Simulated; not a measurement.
YN (rock salt), relaxed and computed with several functionals (plane waves, PAW).

| functional | a (Å) | gap (eV) | B₀ by P(V) fit (GPa) |
|---|---|---|---|
| PBE | 4.906 | 0.21 | 159 |
| HSE06 | ? | ? | ? |
| r²SCAN | 4.896 | 0.58 | 169 |

Problem. Some entries are withheld; supply them.

Solution. 
- HSE06, a (Å): 4.882
- HSE06, gap (eV): 1.08
- HSE06, B₀ by P(V) fit (GPa): 172

All cells were relaxed under the symmetry of their starts (and spin orders); stability against distortions was not tested throughout. Rows with no word on spin ran without spin polarisation. Spin–orbit coupling is left out wherever it is not named.

Potentials: the later of the program's two PAW sets.

The program is a plane-wave DFT code.
